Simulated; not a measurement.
MoSe₂:
```
CELL_PARAMETERS angstrom
      1.62658     0.93910     6.34326
     -1.62658     0.93910     6.34326
      0.00000    -1.87821     6.34326
ATOMIC_POSITIONS crystal
  Mo 0.33319 0.33319 0.33319
  Se 0.57962 0.57962 0.57962
  Se 0.75352 0.75352 0.75352
```

Relaxed with LDA.

**Question.** Give charges and volumes of the independent atoms from Bader basins, DFT-LDA with PAW potentials.

**Answer.** 

```
atom  Bader charge (e)  Bader volume (Å³)
----  ----------------  -----------------
Mo1              +0.90               13.8
Se2              -0.45               22.1
Se3              -0.45               22.2
```

Space group R3m. The first step of the workflow began from a Materials Project structure, measured or hypothetical; the Crystallography Open Database copy checked does not list it. It is not the phase usual at ambient conditions (space group No. 194). The cell was relaxed with LDA under the symmetry of its start; its stability against distortions is not shown here. The run is not spin-polarised. A crystal of weakly bound layers computed without a dispersion correction: the cell and the soft elastic constants depend strongly on that.

Potentials: the later of the program's two PAW sets.
